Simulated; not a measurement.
TiPbO$_{3}$ (tetragonal-perovskite type, space group P4mm)

```
TiPbO3
1.0
    3.83878     0.00000     0.00000
    0.00000     3.83878     0.00000
    0.00000     0.00000     4.78233
Ti Pb O
1 1 3
Direct
  0.50000   0.50000   0.48112
  0.00000   0.00000   0.04010
  0.50000   0.50000   0.84495
  0.50000   0.00000   0.36991
  0.00000   0.50000   0.36991
```

In each cell atom 4 (O, nearest neighbour Ti at 1.992 Å; its periodic images, 3.8 Å or more away, move with it) moves by s·(1.000, 0.000, 0.000) (along Cartesian x), the rest being held.

All values below come from PBE (plane waves to 420 eV, PAW, scalar-relativistic). k mesh 7×7×6 (Γ-centred), Fermi-Dirac smearing 0.05 eV. The energy includes the smearing's −TS. Spin-orbit coupling is left out, though Pb is heavy. TiPbO3 is run without spin polarisation. TiPbO3 was relaxed with its symmetry unable to fall. The zero of ΔE is the undisplaced structure.

The scan covers s from -0.600 to 0.600 Å in 11 points.

Task: Is the energy the same for equal positive and negative displacements?

Result: Even: the same for both signs. With its periodic images moving along, the atom's site symmetry in this cell is mm2.

Task: What is the force constant k = d²E/ds² of this move at s = 0?

Result: 6.04 eV/Å².

(A displaced cell: forces are minus the slopes of the energy, force constants its curvatures, and phonons follow from these.)
